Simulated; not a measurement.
The relaxed structure here is a generated cell of Sn: the first start was made by placing the elements on the sites of a structure type, and the end was not matched to a known phase here, so it may be hypothetical. Known forms of Sn include space group No. 141, 227.

The end point of a relaxation of Sn. Space group P6₃/mmc (No. 194), AFLOW prototype A_hP4_194_f (as in C). These are r2SCAN (plane waves to 500 eV, PAW, scalar-relativistic) values and carry that method's errors.

Space group P6₃/mmc (No. 194); a = b = 4.629 Å, c = 7.627 Å, α = β = 90.00°, γ = 120.00°

| atom | site | symmetry | x | y | z |
|---|---|---|---|---|---|
| Sn | 4f | 3m. | 0.3333 | 0.6667 | 0.0629 |

### Question
Give the band gap at the level r2SCAN.

### Answer
No gap on the sampled points, where the bands overlap only slightly; such a result is sensitive to mesh and level.

No spin polarisation in the result.

The run could not lose the symmetry of its start; a randomly shaken copy of 8 atoms returns to this structure.
